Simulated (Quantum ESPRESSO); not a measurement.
Field gradients of LuBrO from a PBE PAW density (pw.x of a modified build of Quantum ESPRESSO, JTH datasets) with the all-electron reconstruction of Petrilli and co-workers. The input of pw.x:

```
&CONTROL
  calculation = 'scf'
  prefix = 'x'
  pseudo_dir = './pseudo'
  outdir = './out'
  tprnfor = .true.
/
&SYSTEM
  ibrav = 0
  nat = 6
  ntyp = 3
  ecutwfc = 45
  ecutrho = 180
  occupations = 'fixed'
  nbnd = 42
/
&ELECTRONS
  conv_thr = 1e-11
/
ATOMIC_SPECIES
Lu 174.967 Lu.GGA_PBE-JTH.UPF
Br 79.904 Br.GGA_PBE-JTH.UPF
O 15.999 O.GGA_PBE-JTH.UPF
CELL_PARAMETERS angstrom
    3.725890000000     0.000000000000     0.000000000000
    0.000000000000     3.725890000000     0.000000000000
    0.000000000000     0.000000000000     8.746310000000
ATOMIC_POSITIONS crystal
Lu     0.000000000000     0.500000000000     0.376040000000
Lu     0.500000000000     0.000000000000     0.623960000000
Br     0.500000000000     0.000000000000     0.191003357222
Br     0.000000000000     0.500000000000     0.808996642778
O      0.000000000000     0.000000000000     0.500000000000
O      0.500000000000     0.500000000000     0.500000000000
K_POINTS automatic
6 6 3 0 0 0
```
The cell was made here from a computed Materials Project entry: Br3 and its equivalents moved by 0.04 Å along (0.00, 0.00, 1.00), space group kept. The parent is LuBrO in P4/nmm; whether this form has been observed was not checked. Stability against distortions was not tested. The layers lie 3.3 Å apart; this gap hangs on dispersion, and neither it nor the stacking was checked against the measured crystal. The run has no spin polarisation.

Vzz is the sum of three terms, each taken along its main axis: the smooth valence density, the ions (nucleus and frozen core) with the augmentation charges of all other spheres, and the all-electron minus smooth density in the atom's own sphere. The split hangs on the datasets.  Cores are frozen. Against all-electron runs on small test molecules, this scheme's |Vzz| missed by −5 % on Br, −2 to +6 % on O. Lu had no test against all-electron runs. Spin–orbit coupling is left out, a limit on Lu.

```csv
site,smooth valence density,ions and other spheres,own sphere,Vzz (a.u.)
"Lu (atoms 1, 2)",0.271,-0.275,(withheld),(withheld)
"Br (atoms 3, 4)",-0.130,0.107,(withheld),(withheld)
"O (atoms 5, 6)",0.501,-0.485,(withheld),(withheld)
```

**Question.** What belongs in the gaps?

**Answer.** 
- Lu (atoms 1, 2), own sphere: 2.238
- Lu (atoms 1, 2), Vzz (a.u.): 2.234
- Br (atoms 3, 4), own sphere: -0.918
- Br (atoms 3, 4), Vzz (a.u.): -0.941
- O (atoms 5, 6), own sphere: 0.077
- O (atoms 5, 6), Vzz (a.u.): 0.092
